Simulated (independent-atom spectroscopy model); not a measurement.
Model calculation of the angle-resolved photoelectron peak ratio of a uniform film on a substrate, with effective attenuation lengths from TPP-2M inelastic mean free paths (nominal band gaps) corrected for elastic scattering by the single-scattering albedo, Dirac-Hartree-Slater cross sections, magic-angle geometry in the dipole approximation. Angles are from the surface normal. Film W (17.52 g/cm³) on InP (4.81 g/cm³), photon energy 1486.7 eV, peaks W 4d5/2 (film) and In 3d5/2 (substrate).

Attenuation lengths: 1.35 nm for the film peak in the film, 1.17 nm for the substrate peak in the film and 1.98 nm in the substrate.

Q: The model is R = R∞·[1 − exp(−d/(L_f cos θ))]/exp(−d/(L_s cos θ)), with L_f and L_s the lengths of the film and substrate peaks in the film, and R∞ = 1.447 the ratio of the two bulk signals. How thick is the film?

```
emission angle (°)  film/substrate ratio
                 0                 0.446
                10                 0.454
                20                 0.480
                30                 0.529
                40                 0.614
                45                 0.678
                50                 0.765
                55                 0.886
```

A: d = 0.35 nm. At normal emission 1 − exp(−d/L_f) = 0.229 and exp(−d/L_s) = 0.742, which gives R ≈ 0.446.
